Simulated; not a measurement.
Input:

NaCl:
Space group Fm-3m (No. 225); a = b = c = 5.652 Å, α = β = γ = 90.00°

```tsv
atom	site	symmetry	x	y	z
Cl	4a	m-3m	0.0000	0.0000	0.0000
Na	4b	m-3m	0.5000	0.5000	0.5000
```
(The calculation used a cell of 2 atoms; values per cell refer to that cell.)

This is the HSE06-relaxed structure.

All from HSE06 in a plane-wave PAW code, unless another level is named.

Predict the Bader charges.

Cl -0.88, Na +0.88 e.

The cell was relaxed with HSE06 under the symmetry of its start.

Potentials: the later of the program's two PAW sets.
